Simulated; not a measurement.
# MgTi3C2O2, first-principles data

MgTi3C2O2:
```yaml
crystal:
  lattice:
    - [3.01268, 0.00000, 0.00000]
    - [-1.50634, 2.60905, 0.00000]
    - [0.00000, 0.00000, 20.12999]
  atoms:
    - { symbol: O, position: [0.00000, 0.00000, 0.81295] }
    - { symbol: Ti, position: [0.33333, 0.66667, 0.88320] }
    - { symbol: C, position: [0.66667, 0.33333, 0.93659] }
    - { symbol: Ti, position: [0.00000, 0.00000, 0.00000] }
    - { symbol: C, position: [0.33333, 0.66667, 0.06341] }
    - { symbol: Ti, position: [0.66667, 0.33333, 0.11680] }
    - { symbol: O, position: [0.00000, 0.00000, 0.18705] }
    - { symbol: Mg, position: [0.33333, 0.66667, 0.25000] }
    - { symbol: O, position: [0.00000, 0.00000, 0.31295] }
    - { symbol: Ti, position: [0.66667, 0.33333, 0.38320] }
    - { symbol: C, position: [0.33333, 0.66667, 0.43659] }
    - { symbol: Ti, position: [0.00000, 0.00000, 0.50000] }
    - { symbol: C, position: [0.66667, 0.33333, 0.56341] }
    - { symbol: Ti, position: [0.33333, 0.66667, 0.61680] }
    - { symbol: O, position: [0.00000, 0.00000, 0.68705] }
    - { symbol: Mg, position: [0.66667, 0.33333, 0.75000] }
```

Space group P6_3/mmc (No. 194); conventional cell a = 3.013 Å, b = 3.013 Å, c = 20.130 Å, α = 90.00°, β = 90.00°, γ = 120.00°.

Method: plane-wave PAW PBE+D3(BJ). Structure relaxed to zero pressure with the same functional. Other levels are named where they apply.

Cell and energy:

```json
{
  "volume_per_atom": "9.89 Å³",
  "density": "4.70 g/cm³",
  "Formation energy from the elements (no fitted shifts)": "-1.77 eV/atom"
}
```

Electronic structure:

```json
{
  "electronic_character": "metallic (no gap)",
  "Density of states at the Fermi level": "0.27 states/eV per atom (mean over ±0.08 eV)"
}
```

Charges:

```json
{
 "bader_charges": "O -1.55, Ti +1.62 to +1.70, C -1.82, Mg +1.72 e"
}
```

The cell is a constructed one: a structure type filled with these elements; neither database checked (COD, Materials Project) lists it. Its standing as an ambient phase is unchecked. The cell was relaxed with PBE+D3(BJ) under the symmetry of its start; whether a distortion lowers the energy is not shown. No spin polarisation was allowed. Without spin polarisation and U, an open-shell compound can come out a false metal. The references are the lowest solids computed at this level, not always the standard phases (solids in place of the gases).

Potentials: the later of the program's two PAW sets.
